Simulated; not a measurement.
In3GaSbAs3:
```cif
data_As3GaIn3Sb
_chemical_formula_sum 'In3 As3 Ga1 Sb1'
_space_group_name_H-M_alt 'Pmm2'
_space_group_IT_number 25
_space_group_name_Hall 'P 2 -2'
_cell_length_a 4.29425
_cell_length_b 4.31259
_cell_length_c 12.21825
_cell_angle_alpha 90.000
_cell_angle_beta 90.000
_cell_angle_gamma 90.000
loop_
_space_group_symop_operation_xyz
  'x, y, z'
  '-x, -y, z'
  '-x, y, z'
  'x, -y, z'
loop_
_atom_site_label
_atom_site_type_symbol
_atom_site_symmetry_multiplicity
_atom_site_Wyckoff_symbol
_atom_site_fract_x
_atom_site_fract_y
_atom_site_fract_z
_atom_site_occupancy
In1 In 1 a 0.00000 0.00000 0.99567 1
As1 As 1 b 0.00000 0.50000 0.87154 1
In2 In 1 d 0.50000 0.50000 0.74619 1
As2 As 1 c 0.50000 0.00000 0.62211 1
In3 In 1 a 0.00000 0.00000 0.49708 1
As3 As 1 b 0.00000 0.50000 0.37187 1
Ga1 Ga 1 d 0.50000 0.50000 0.26342 1
Sb1 Sb 1 c 0.50000 0.00000 0.13955 1
```

Relaxed at zero pressure with DFT-PBEsol with PAW potentials.

The volume is lowered by 3 % and shape and atoms relax at that volume. What pressure results, and how do the axes share the change?

1.8 GPa; a -1.1 %, b -1.0 %, c -1.0 %; the energy rises by 5 meV/atom.

Give the new structure.


Space group Pmm2 (No. 25); a = 4.249 Å, b = 4.270 Å, c = 12.098 Å, α = β = γ = 90.00°

```
atom  site  symmetry       x       y       z
----  ----  --------  ------  ------  ------
In      1a       mm2  0.0000  0.0000  0.9956
As      1b       mm2  0.0000  0.5000  0.8716
In      1d       mm2  0.5000  0.5000  0.7461
As      1c       mm2  0.5000  0.0000  0.6221
In      1a       mm2  0.0000  0.0000  0.4969
As      1b       mm2  0.0000  0.5000  0.3717
Ga      1d       mm2  0.5000  0.5000  0.2636
Sb      1c       mm2  0.5000  0.0000  0.1398
```

The phase is kept; no other phase was compared at this pressure.

The start of the workflow was typed in or built on a structure type; neither database checked (COD, Materials Project) lists it. Its standing as an ambient phase is unchecked. The cell was relaxed with PBEsol under the symmetry of its start; its stability against distortions is not shown here. Spin–orbit coupling is left out wherever it is not named.

Potentials: the earlier of the program's two PAW sets. The files were generated under PBE; for other functionals the program regenerates the frozen cores, and for LDA and PBEsol the local potential too.
